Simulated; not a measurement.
SrTi₂O₅:
```xyz
8
Lattice="3.8197 0.0000 0.0000 0.0000 3.8197 0.0000 0.0000 0.0000 34.0000" Properties=species:S:1:pos:R:3 pbc="T T F"
Ti     0.0000     0.0000    15.1214
O      1.9098     0.0000    15.0390
O      0.0000     1.9098    15.0390
Sr     1.9098     1.9098    17.0000
O      0.0000     0.0000    17.0000
Ti     0.0000     0.0000    18.8786
O      1.9098     0.0000    18.9610
O      0.0000     1.9098    18.9610
```
Free-standing layer in the xy plane with vacuum along z and no interaction between images.

Relaxed with r²SCAN+D4. Special points in fractions of this cell's reciprocal vectors: M (0.500, 0.500, 0.000); Γ (0.000, 0.000, 0.000); X (0.000, 0.500, 0.000).

Q: List the band energies nearest the valence-band maximum at these points for r²SCAN+D4 in a plane-wave PAW code.

A: In eV from the valence-band maximum; about four levels below and three above (degenerate sets whole), none deeper than 8.9 eV; points with the same levels are listed once.

```
k                    below           above
-  -----------------------  --------------
M   -1.61 -1.61 -0.05 0.00  3.37 3.63 3.63
Γ  -0.93 -0.93 -0.81 -0.81  1.55 1.55 1.78
X  -2.10 -2.00 -1.81 -1.65  1.66 2.80 3.03
```

Space group P4/mmm (perovskite (001) sheet AB2X5). The layer was typed in or built on a layer type; whether it exists free-standing was not checked. The cell was relaxed with r²SCAN+D4 under the symmetry of its start; its stability against distortions is not shown here. No spin polarisation was allowed. Scalar-relativistic: spin–orbit coupling is off unless named, which matters more the heavier the elements.

Potentials: the later of the program's two PAW sets.
